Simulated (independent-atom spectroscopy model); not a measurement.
Model calculation of the angle-resolved photoelectron peak ratio of a uniform film on a substrate, with effective attenuation lengths from TPP-2M inelastic mean free paths (nominal band gaps) corrected for elastic scattering by the single-scattering albedo, Dirac-Hartree-Slater cross sections, magic-angle geometry in the dipole approximation. Angles are from the surface normal. Film SrTiO₃ (4.91 g/cm³) on GaAs (5.32 g/cm³), photon energy 1486.7 eV, peaks O 1s (film) and Ga 2p3/2 (substrate).

Attenuation lengths: 1.61 nm for the film peak in the film, 0.754 nm for the substrate peak in the film and 0.826 nm in the substrate.

Q: The model is R = R∞·[1 − exp(−d/(L_f cos θ))]/exp(−d/(L_s cos θ)), with L_f and L_s the lengths of the film and substrate peaks in the film, and R∞ = 0.5828 the ratio of the two bulk signals. How thick is the film?

```csv
emission angle (°),film/substrate ratio
0,10.9
10,11.5
20,13.7
30,18.9
40,31.8
45,46.1
50,74.2
55,139
```

A: d = 2.4 nm. At normal emission 1 − exp(−d/L_f) = 0.774 and exp(−d/L_s) = 0.0415, which gives R ≈ 10.9.
